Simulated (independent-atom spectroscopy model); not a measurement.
X-ray reflectivity of CoSi₂ / AlN / In₂O₃ / Ir / SiO₂

Calculated: specular X-ray reflectivity by Parratt recursion with Névot-Croce roughness and Henke factors; no beam divergence or background; θ is the grazing angle of incidence, not 2θ. Photon energy 8047.8 eV; layers from the top.

```
layer  density (g/cm³)  thickness (nm)  roughness of its top (nm)
CoSi₂             4.82            7.01                        0.8
  AlN             3.18            31.2                       0.62
In₂O₃             6.47            1.95                       0.21
   Ir            20.91            24.8                       0.65
 SiO₂              2.2       substrate                       0.25
```

(θ (°), log₁₀ R): (0.070, -0.02), (0.090, -0.02), (0.110, -0.03), (0.130, -0.03), (0.150, -0.04), (0.170, -0.05), (0.190, -0.06), (0.210, -0.07), (0.230, -0.08), (0.250, -0.12), (0.270, -0.30), (0.290, -0.14), (0.310, -0.22), (0.330, -0.67), (0.350, -0.15), (0.370, -0.17), (0.390, -0.32), (0.410, -0.40), (0.430, -0.18), (0.450, -0.19), (0.470, -0.29), (0.490, -0.40), (0.510, -0.30), (0.530, -0.27), (0.550, -0.38), (0.570, -0.60), (0.590, -0.78), (0.610, -0.83), (0.630, -0.87), (0.650, -1.23), (0.670, -1.78), (0.690, -1.64), (0.710, -1.32), (0.730, -1.37), (0.750, -1.83), (0.770, -2.49), (0.790, -2.58), (0.810, -1.87), (0.830, -1.69), (0.850, -1.94), (0.870, -2.24), (0.890, -2.36), (0.910, -3.07), (0.930, -2.45), (0.950, -2.19), (0.970, -2.39), (0.990, -2.33), (1.010, -2.23), (1.030, -2.68), (1.050, -4.80)

The reflectivity stays below one half from 0.55° on. Away from its ends the grid shows 8 minima deeper than 0.02 in log₁₀ R, and log₁₀ R is -4.8 at 1.05°. Above the critical angle this step would barely resolve the fastest fringes.
